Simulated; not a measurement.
Input:

Input:
```yaml
crystal:
  lattice:
    - [3.729183337, 0.0, 0.0]
    - [-1.8645916685, 3.2295675052, 0.0]
    - [0.0, 0.0, 45.0]
  periodic: [true, true, false]
  atoms:
    - { symbol: P, position: [0.3333333333, 0.6666666667, 0.3935648826] }
    - { symbol: Si, position: [0.6666666667, 0.3333333333, 0.4155289318] }
    - { symbol: P, position: [0.6666666667, 0.3333333333, 0.4649368272] }
    - { symbol: Sc, position: [0.0, 0.0, 0.5] }
    - { symbol: P, position: [0.3333333333, 0.6666666667, 0.5350631728] }
    - { symbol: Si, position: [0.3333333333, 0.6666666667, 0.5844710682] }
    - { symbol: P, position: [0.6666666667, 0.3333333333, 0.6064351174] }
kpoints:
  mp_grid: { grid: [24, 24, 1] }
basis: { xc_grid: 2 }
hamiltonian:
  xc: pbe
  pseudopotentials: { kind: paw }
scf:
  occupations: { method: gaussian, width: 0.05 }
relax:
  f_tol: 0.005
  max_steps: 150
output:
  eigenvalues: true
  stress: true
  write_potential: true
  volumetric_format: []
```

Output (shortened):

```
WARN output.stress: scf.convergence.dr2_threshold = 2.5e-8 eV (the default of a walk held to its f_tol) is looser than the 7e-10 eV advised for a printed …
Pseudopotential: P, paw, valence charge 5
Pseudopotential: Si, paw, valence charge 4
Pseudopotential: Sc, paw, valence charge 11
Functional definition: PBE
Crystal: 7 atoms, lattice volume = 541.964 Å³
Basis set: ecut = 420 eV, 10627 PW (Γ), exchange–correlation on 50×50×640 points (8 copies of the dense FFT grid, shifted against one another)
Bands: 27, of which v1, the nominal top of the filled ones, is band 20 counted from 1 (19 counted from 0)
Symmetry: 12 space group operations
Space group: P-3m1 (ITA 164), of the structure as read, at distance tolerance 8.2e-5 Å
k-points: 61 of 576
SCF 1 converged in 7 iterations: F = -6432.564619 eV  dr2 = 1.24e-7
relax step   1: F+E_penalty+E_count = -6432.56461879 eV  Δ(F+E_penalty+E_count) = +0.000e0 eV  max|allowed force component| = 4.743e-1 eV/Å  Δτ_max = 0.0000 Å  (7 SCF iters, dr2 threshold 6.25e-7 eV, accepted)
Crystal: 7 atoms, lattice volume = 541.964 Å³
SCF 2 converged in 7 iterations: F = -6432.569223 eV  dr2 = 4.67e-6
  Residual-converged pass: ⟨swp⟩=1.0  Hψ=1892  notcnv=0  max |occ|·‖R‖ = 7.1e-9 eV (tolerance 1.0e-8 eV)  dr2=4.67e-6  dr2_onsite=6.12e-8  max |Δocc| = 2.7e-10
relax step   2: F+E_penalty+E_count = -6432.56922258 eV  Δ(F+E_penalty+E_count) = -4.604e-3 eV  max|allowed force component| = 4.352e-1 eV/Å  Δτ_max = 0.1707 Å  (7 SCF iters, dr2 threshold 1.41e-5 eV, accepted)
Crystal: 7 atoms, lattice volume = 541.964 Å³
SCF 3 converged in 6 iterations: F = -6432.606976 eV  dr2 = 2.81e-6
  Residual-converged pass: ⟨swp⟩=1.0  Hψ=1894  notcnv=0  max |occ|·‖R‖ = 7.1e-9 eV (tolerance 1.0e-8 eV)  dr2=2.81e-6  dr2_onsite=1.25e-8  max |Δocc| = 2.5e-13
relax step   3: F+E_penalty+E_count = -6432.60697645 eV  Δ(F+E_penalty+E_count) = -3.775e-2 eV  max|allowed force component| = 4.397e-2 eV/Å  Δτ_max = 0.0688 Å  (6 SCF iters, dr2 threshold 1.18e-5 eV, accepted)
Crystal: 7 atoms, lattice volume = 541.964 Å³
SCF 4 converged in 6 iterations: F = -6432.607120 eV  dr2 = 3.38e-8
relax step   4: F+E_penalty+E_count = -6432.60711991 eV  Δ(F+E_penalty+E_count) = -1.435e-4 eV  max|allowed force component| = 4.895e-2 eV/Å  Δτ_max = 0.0148 Å  (6 SCF iters, dr2 threshold 1.21e-7 eV, accepted)
Crystal: 7 atoms, lattice volume = 541.964 Å³
SCF 5 converged in 5 iterations: F = -6432.607406 eV  dr2 = 7.65e-8
relax step   5: F+E_penalty+E_count = -6432.60740581 eV  Δ(F+E_penalty+E_count) = -2.859e-4 eV  max|allowed force component| = 1.094e-3 eV/Å  Δτ_max = 0.0055 Å  (5 SCF iters, dr2 threshold 1.50e-7 eV, accepted)
Crystal: 7 atoms, lattice volume = 541.964 Å³
SCF 6 converged in 3 iterations: F = -6432.607406 eV  dr2 = 1.31e-8
relax step   6: F+E_penalty+E_count = -6432.60740584 eV  Δ(F+E_penalty+E_count) = -2.818e-8 eV  max|allowed force component| = 1.192e-3 eV/Å  Δτ_max = 0.0000 Å  (3 SCF iters, accepted)
WARN: The output density's exchange-correlation potential varies sharply where the density is thin …
SCF converged after 3 iterations
Stability not checked: this state was not tested for a lower state beside it, because too few of the mixer's solves of this state at the end of the SCF gave a …
Free energy (F): -6432.607406 eV
Harris-Foulkes:  -6432.607406 eV  (|F-HF|=6.64e-9)
Internal energy: -6432.604797 eV  (E = F + TS)
E sigma→0 (E₀):  -6432.606101 eV
Entropy (-TS):   -0.002609 eV (-0.373 meV/atom)
Fermi energy:    -5.850954 eV
--- Per-component energies (eV) ---
  E_band       = -634.516760
  E_kinetic    = 617.073550
  E_local      = -89612.245317  (includes V_loc(G=0)·N_el)
  E_nonlocal   = 266.937526
  E_hartree    = 44353.118008
  E_xc         = -458.157511
  E_vxc        = -462.286199  (∫ρ·V_xc dr)
  E_paw        = -4257.602933  (= ΣΔE_a)
  E_vpaw       = -150.253255  (= ΣTr[D̂ρ^β])
  E_aug_tail   = 0.000034  (compensation charges beyond the density's cutoff)
  E_ewald      = 42658.271847
  E_smearing   = -0.002609  (= −TS)
  E_closure    =  0.000000  (closes the sum)
  Σ components = -6432.607406   (vs F -6432.607406, Δ=0.00e0)
--- Forces (eV/Å), atoms counted from 1 ---
  atom   1  P      0.00000000     0.00000000    -0.00005846
  atom   2  Si     0.00000000     0.00000000     0.00119239
  atom   3  P      0.00000000     0.00000000    -0.00026208
  atom   4  Sc     0.00000000     0.00000000     0.00000000
  atom   5  P      0.00000000     0.00000000     0.00026208
  atom   6  Si     0.00000000     0.00000000    -0.00119239
  atom   7  P      0.00000000     0.00000000     0.00005846
  max |Σ_I F_I| component: 9.25e-18 eV/Å
--- 2D stress c σ (N/m, compression-positive) ---
       -7.080482       0.000000       0.000000
        0.000000      -7.080482       0.000000
        0.000000       0.000000       0.000000
  P = ½ c Tr σ = -7.0805 N/m
--- Band table (eV; the first three rows and the last of 61) ---
  k-point 0: bands = ["-54.4835", "-33.1143", "-33.1112", "-33.1112", "-18.1845", "-18.1446", "-16.1885", "-15.4431", "-11.4015", "-10.1108", "-7.5338", "-7.1398", "-7.1398", "-7.0589", "-7.0589", "-6.4595", "-6.4595", "-6.3833", "-4.6659", "-4.6659", …
  k-point 1: bands = ["-54.4833", "-33.1140", "-33.1130", "-33.1116", "-18.1647", "-18.1250", "-16.1721", "-15.4354", "-11.3908", "-10.1160", "-7.5313", "-7.3031", "-7.2376", "-7.1733", "-7.0982", "-6.5599", "-6.4590", "-6.3306", "-4.8225", "-4.7069", …
  k-point 2: bands = ["-54.4829", "-33.1183", "-33.1130", "-33.1128", "-18.1056", "-18.0664", "-16.1238", "-15.4129", "-11.3614", "-10.1363", "-7.7321", "-7.6969", "-7.4714", "-7.2687", "-7.2070", "-6.7037", "-6.4551", "-6.3133", "-5.1793", "-4.8183", …
  k-point 60: bands = ["-54.4743", "-33.1836", "-33.1836", "-33.0913", "-15.5362", "-15.5362", "-15.4885", "-15.4885", "-12.8958", "-12.8958", "-10.4575", "-10.4285", "-8.9398", "-8.9398", "-8.2911", "-8.2911", "-8.1185", "-7.0668", "-6.6215", "-6.6215", …
--- Relaxed structure (6 steps of the walk, 6 accepted, 0 SCFs on fresh bases) ---
  F+E_penalty+E_count = -6432.60740584 eV   max|allowed force component| = 1.192e-3 eV/Å
  cell:  # Å, volume = 541.9642 Å³
    - [3.729183336993288, 0.0, 0.0]
    - [-1.864591668496644, 3.2295675052058126, 0.0]
    - [0.0, 0.0, 45.0]
  atoms:
    - { symbol: P, position: [0.33333333333333337, 0.6666666666666667, 0.3956467484400539] }
    - { symbol: Si, position: [0.6666666666666667, 0.33333333333333337, 0.41671417283180295] }
    - { symbol: P, position: [0.6666666666666667, 0.33333333333333337, 0.46631062683050417] }
    - { symbol: Sc, position: [0.0, 0.0, 0.5000000000000001] }
    - { symbol: P, position: [0.33333333333333337, 0.6666666666666667, 0.533689373169496] }
    - { symbol: Si, position: [0.33333333333333337, 0.6666666666666667, 0.5832858271681972] }
    - { symbol: P, position: [0.6666666666666667, 0.33333333333333337, 0.6043532515599463] }
```

Cost: very roughly 6 core-minutes on shared cores.

This run is a variant of the relaxed cell: strain +4 % along x, +4 % along y, atoms relaxed.

The layer was typed in or built on a layer type; whether it exists free-standing was not checked. The strained cell keeps its size and symmetry.

Potentials: the later of the program's two PAW sets.

The program is a plane-wave DFT code.
